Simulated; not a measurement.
## How much do the gradients of Ba2Cd3P4H2O16 depend on the method?

Cell: a measured structure from the Crystallography Open Database (COD) whose atoms were relaxed with PBE, the cell held.

Space group P2_1/c (No. 14); a = 8.0920, b = 9.1506, c = 9.8208 Å, β = 100.87°.

```csv
site,Wyckoff,site symmetry,x,y,z
Ba,4e,1,0.0777,0.0203,0.2333
Cd5,2d,-1,0.5000,0.0000,0.5000
Cd7,4e,1,0.6077,0.1392,0.1078
H,4e,1,0.1080,0.1659,0.5817
P15,4e,1,0.3605,0.2977,0.2721
P19,4e,1,0.8566,0.2161,0.4478
O23,4e,1,0.3889,0.1343,0.3100
O27,4e,1,0.1678,0.3264,0.2295
O31,4e,1,0.4354,0.3996,0.3946
O35,4e,1,0.4448,0.3252,0.1448
O39,4e,1,0.8506,0.3777,0.4959
O43,4e,1,0.0478,0.1629,0.4778
O47,4e,1,0.7526,0.1220,0.5301
O51,4e,1,0.8116,0.2019,0.2894
```

One atom of each set is listed.

First run. Method: Kohn–Sham DFT, PBE, plane waves and PAW, scalar-relativistic, 420 eV cutoff, Γ-centred 3×3×3 k-points, Fermi–Dirac smearing 0.02 eV.

| site | V_zz (10²¹ V/m²) | η |
| --- | --- | --- |
| Ba | -5.16 | 0.90 |
| Cd5 | 3.47 | 0.70 |
| Cd7 | 8.35 | 0.75 |
| H | 1.71 | 0.13 |
| P15 | -0.29 | 0.72 |
| P19 | 2.67 | 0.18 |
| O23 | 8.83 | 0.20 |
| O27 | 8.48 | 0.13 |
| O31 | 8.87 | 0.89 |
| O35 | 9.11 | 0.74 |
| O39 | 7.84 | 0.30 |
| O43 | 10.33 | 0.86 |
| O47 | 8.73 | 0.25 |
| O51 | 9.07 | 0.17 |

Second run. The same atoms and settings, except that the gradients are read without the response of the frozen cores to their surroundings (frozen_core: stored), which the first run includes.

**Question.** Given the first result, estimate the second.

**Answer.** 

```tsv
site	V_zz	η	change of V_zz
Ba	-5.06	0.89	+0.10
Cd5	3.22	0.71	-0.25
Cd7	7.73	0.75	-0.62
H	1.71	0.13	0.00
P15	-0.35	0.58	-0.06
P19	2.75	0.25	+0.08
O23	9.10	0.20	+0.27
O27	8.74	0.13	+0.26
O31	9.15	0.88	+0.28
O35	9.39	0.74	+0.28
O39	8.08	0.30	+0.24
O43	10.62	0.86	+0.29
O47	9.00	0.25	+0.27
O51	9.35	0.16	+0.28
```

The largest change of V_zz is on Cd7, from 8.35 to 7.73. In per cent, |V_zz| changes by -2 on Ba, -7 on Cd, 0 on H, +3 on P, +3 on O (all sites that start above 0.5).

Without spin–orbit coupling (the program notes it for Ba and Cd) the gradients can shift by some per cent, and by up to a factor of two, as the program warns. The entry's hydrogen positions were far off; the other atoms hardly move on relaxation.

Of two timed runs behind this (inputs of 54 atoms), the shorter took 63 s of wall time and the longer 5.1 min, on 4 threads of Arm Neoverse V2. Launch command: `dft run input.yaml --threads 4 --pin off --max-ram 8192MiB --backend cpu --events-out ev --progress --plain --runs-dir out`. The hosts were shared with other jobs. The program was a development build.
